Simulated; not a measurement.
## Two states of SrMnO₃

```
Mn O Sr
1.0
     0.00000    3.75108    3.75108
     3.75108    0.00000    3.75108
     3.75108    3.75108    0.00000
Mn O Sr
2 6 2
Direct
  0.00000 0.00000 0.00000
  0.50000 0.50000 0.50000
  0.75000 0.25000 0.25000
  0.25000 0.75000 0.75000
  0.25000 0.75000 0.25000
  0.75000 0.25000 0.75000
  0.25000 0.25000 0.75000
  0.75000 0.75000 0.25000
  0.25000 0.25000 0.25000
  0.75000 0.75000 0.75000
```

Method: r2SCAN; PAW, plane waves to 500 eV, 4×4×4 Γ-centred mesh, gaussian occupations (width 0.0192 eV), atoms fixed.

State A: Mn1 down, Mn2 up (collinear spin). State B: Mn1 up, Mn2 up (collinear spin).

Question: Which state is lower, and how do they differ?

Answer: State A is lower by 25.7 meV an atom at zero smearing.

| state | free energy (meV/atom) | largest moment in a small sphere (μB) | net moment (μB/cell) | gap on mesh (eV) | pressure (GPa) | largest force (eV/Å) |
| --- | --- | --- | --- | --- | --- | --- |
| A | 0.0 | 2.35 | 0.00 | 1.11 | 6.6 | 0.00 |
| B | 25.7 | 2.37 | 6.00 | 0.10 | 8.1 | 0.00 |

Origin: a known structure type with other elements, at an estimated volume, so it need not be a known compound.

Run times: of two timed runs behind this (inputs of 10 atoms), the shorter took 32 s of wall time and the longer 70 s, on 2 threads (processor not recorded). The program was a development build.
